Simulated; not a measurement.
## rocksalt-structured FrI, explained

Computed with an electronic-structure code (plane waves, PAW, 600 eV cutoff): r²SCAN, scalar-relativistic, no spin polarisation, 6×6×6 k-mesh, Gaussian smearing of 0.05 eV. The datasets are the program's generated set soft_2.

The start was a prototype's sites filled with these elements, not a measured cell.

The relaxed structure (symmetry read at 0.01 Å). It takes space group Fm-3m (No. 225, cubic). The conventional cell has a = 7.941 Å, b = 7.941 Å, c = 7.941 Å, α = 90.00°, β = 90.00°, γ = 90.00°. Around Fr (site symmetry m-3m) lie 6 I at 3.97 Å. Around I (site symmetry m-3m) lie 6 Fr at 3.97 Å. (Shells end 15 % past the nearest neighbour.)

Task: Should it be a metal or an insulator?

Result: Formal charges Fr⁺, I⁻ balance and leave closed shells on every ion, so a band insulator is expected, and the gap is 4.10 eV.

Task: What kind of gap is it?

Result: It is direct, 4.10 eV. Within 0.6 eV of the edges the projected states are 96 % I 5p at the top of the valence band and 84 % Fr 7s at the bottom of the conduction band. The lowest excitation takes an electron from I back to Fr, as in ionic insulators.

Task: What fixes the bond lengths?

Result: Shannon's ionic radii give a check on the bond lengths: Fr⁺ with 6 neighbours 1.80 Å + I⁻ 2.20 Å = 4.00 Å against a computed mean of 3.97 Å. Sums and bonds agree within 3 %, so ion sizes set the bond lengths.

Task: How ionic is it?

Result: Bader charges against formal ones: Fr +0.83 (+1), I −0.83 (−1). The cations give up 83 % of the formal charge; Bader charges stay under formal ones because the anions' density reaches into the cations' basins, though a share this high marks a strongly ionic bond.

Task: How stiff is it, in energy terms?

Result: B0·V0 = 9.3 GPa × 62.61 Å³ = 3.63 eV/atom sets the scale: near the minimum ΔE ≈ ½ B0 V0 x², with x = V/V0 − 1, and a pressure of 0.09 GPa squeezes the volume by about 1 %. At the ends of the curve: x = −4.0 % predicts 2.9 meV/atom and the run gives 3.2; x = +7.0 % predicts 8.8 meV/atom and the run gives 7.7. The lopsidedness is anharmonic: atoms resist being pushed together more than being pulled apart.

Task: Which Debye temperature follows from the elastic moduli?

Result: K = 9.3 GPa and G = 4.0 GPa (Hill). With a density of 4.641 g/cm³ (mean mass 175.0 u, 62.59 Å³/atom), K = 9.30 and G = 3.97 GPa from the unrounded constants, v_l = √((K + 4G/3)/ρ) = 1770 m/s and v_t = √(G/ρ) = 920 m/s. The mean [(1/v_l³ + 2/v_t³)/3]^(−1/3) is 1030 m/s, and θ_D = (ħ/k_B)(6π²/V)^(1/3) v_m ≈ 78 K, with V the volume an atom.

All results together:

| Quantity | Value |
| --- | --- |
| Volume | 62.59 Å³/atom |
| Band gap | 4.10 eV |
| Smallest direct gap | 4.10 eV |
| Bader charges | Fr 0.83; I -0.83 e |
| Formation energy from the elements (0 K, uncorrected) | -1.72 eV/atom |
| Bulk modulus (Birch–Murnaghan) | 9.3 GPa |
| Pressure derivative B0′ | 5.3 |
| Shear modulus (Hill) | 4.0 GPa |
| Young's modulus | 10.4 GPa |
| Poisson's ratio | 0.31 |
| Elastically stable | barely (least eigenvalue 1.8 GPa), so the shear moduli are uncertain |

Kohn–Sham gaps of semilocal functionals lie under measured ones, often by a third or more. No spin–orbit coupling, a notable omission for heavy elements.

Wall times with 2 atoms in the input, where recorded: r2SCAN single point (6 runs), 7.8 to 26 s each; r2SCAN elastic-constant run, 70 s. They ran on 2 threads (processor not recorded). This isn't a like-for-like benchmark. The program was a development build.
